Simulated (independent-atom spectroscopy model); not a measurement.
Calculated: angle-resolved photoelectron peak ratio of a uniform film on a substrate, with effective attenuation lengths from TPP-2M inelastic mean free paths (nominal band gaps) corrected for elastic scattering by the single-scattering albedo, Dirac-Hartree-Slater cross sections, magic-angle geometry in the dipole approximation. Angles are from the surface normal. Film Ti (4.52 g/cm³) on Si (2.33 g/cm³), photon energy 9251.7 eV, peaks Ti 1s (film) and Si 1s (substrate).

Attenuation lengths: 6.37 nm for the film peak in the film, 10.3 nm for the substrate peak in the film and 12.1 nm in the substrate.

Question: The model is R = R∞·[1 − exp(−d/(L_f cos θ))]/exp(−d/(L_s cos θ)), with L_f and L_s the lengths of the film and substrate peaks in the film, and R∞ = 3.231 the ratio of the two bulk signals. How thick is the film?

| emission angle (°) | film/substrate ratio |
| --- | --- |
| 0 | 7.70 |
| 10 | 7.87 |
| 20 | 8.43 |
| 30 | 9.54 |
| 40 | 11.6 |
| 45 | 13.3 |
| 50 | 15.8 |
| 55 | 19.6 |

Answer: d = 11 nm. At normal emission 1 − exp(−d/L_f) = 0.822 and exp(−d/L_s) = 0.345, which gives R ≈ 7.70.
